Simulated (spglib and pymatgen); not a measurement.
Space group Pm-3n (No. 223); a = b = c = 5.171 Å, α = β = γ = 90.00°

```json
[
 {"atom": "Nb", "site": "6c", "symmetry": "-4m.2", "x": "0.0000", "y": "0.5000", "z": "0.2500"},
 {"atom": "Os", "site": "2a", "symmetry": "m-3.", "x": "0.0000", "y": "0.0000", "z": "0.0000"}
]
```

Generate every atomic position in the conventional cell.

8 atoms, in fractional coordinates:

```tsv
atom	x	y	z
Nb	0.0000	0.5000	0.2500
Nb	0.0000	0.5000	0.7500
Nb	0.2500	0.0000	0.5000
Nb	0.5000	0.2500	0.0000
Nb	0.5000	0.7500	0.0000
Nb	0.7500	0.0000	0.5000
Os	0.0000	0.0000	0.0000
Os	0.5000	0.5000	0.5000
```

Coordinates from mp-1932 of the Materials Project (computed, not measured). (spglib and pymatgen; tolerance 0.01 Å.)
